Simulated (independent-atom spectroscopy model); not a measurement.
**X-ray reflectivity of TiO₂ / MgO**

Simulated: specular X-ray reflectivity by Parratt recursion with Névot-Croce roughness and Henke factors; no beam divergence or background; θ is the grazing angle of incidence, not 2θ. Photon energy 8047.8 eV; layers from the top.

```
layer  density (g/cm³)  thickness (nm)  roughness of its top (nm)
 TiO₂             3.81            40.9                       0.57
  MgO             3.58       substrate                       0.73
```

(θ (°), log₁₀ R): (0.070, -0.01), (0.090, -0.02), (0.110, -0.02), (0.130, -0.02), (0.150, -0.03), (0.170, -0.03), (0.190, -0.04), (0.210, -0.05), (0.230, -0.07), (0.250, -0.09), (0.270, -0.17), (0.290, -0.52), (0.310, -0.88), (0.330, -1.04), (0.350, -1.26), (0.370, -1.44), (0.390, -1.52), (0.410, -1.65), (0.430, -1.81), (0.450, -1.92), (0.470, -1.98), (0.490, -2.06), (0.510, -2.19), (0.530, -2.30), (0.550, -2.35), (0.570, -2.39), (0.590, -2.48), (0.610, -2.59), (0.630, -2.67), (0.650, -2.70), (0.670, -2.74), (0.690, -2.82), (0.710, -2.92), (0.730, -2.99), (0.750, -3.01), (0.770, -3.04), (0.790, -3.12), (0.810, -3.21), (0.830, -3.27), (0.850, -3.29)

The reflectivity stays below one half from 0.29° on. Away from its ends the grid shows no minima deeper than 0.02 in log₁₀ R, and log₁₀ R is -3.3 at 0.85°.
